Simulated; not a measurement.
MgSiN2 in space group Pna2_1 (No. 33; N on 4a, N on 4a, Si on 4a, Mg on 4a), LDA (plane waves, PAW). The conduction-band minimum lies at Γ, with 1 equivalent valley. Second derivatives d²E/dk² of the lowest band at one valley (eV·Å²), along Cartesian directions:

```json
[
 {"direction": "[100]", "d²E/dk²": "19.72"},
 {"direction": "[010]", "d²E/dk²": "20.62"},
 {"direction": "[001]", "d²E/dk²": "19.93"},
 {"direction": "[110]", "d²E/dk²": "20.17"},
 {"direction": "[101]", "d²E/dk²": "19.83"},
 {"direction": "[011]", "d²E/dk²": "20.28"}
]
```

Problem. Find the principal effective masses, the density-of-states mass and the conductivity mass.

Solution. Off-diagonal terms follow from H_xy = H[110] − (H_xx + H_yy)/2, and m*/mₑ = 7.620 eV·Å² over each eigenvalue: 0.37, 0.38, 0.39. One valley's DOS mass (m₁m₂m₃)^(1/3) = 0.38, conductivity mass 3/(Σ 1/mᵢ) = 0.38 mₑ.

Problem. What effective density of states Nc follows at 300 K for parabolic valleys?

Solution. Nc = 2.509e19 × 1 × (0.38)^(3/2) ≈ 5.9e18 cm⁻³.

Problem. With the computed static dielectric constant 8.58 (mean of the diagonal), estimate a hydrogenic donor's binding energy and radius.

Solution. E = 13.606 eV × 0.38/8.58² ≈ 70 meV; a = 0.529 Å × ε/m* ≈ 12 Å. Semilocal masses tend to be too small when the gap is underestimated.

The cell was relaxed with LDA under the symmetry of its start.

Potentials: the later of the program's two PAW sets.
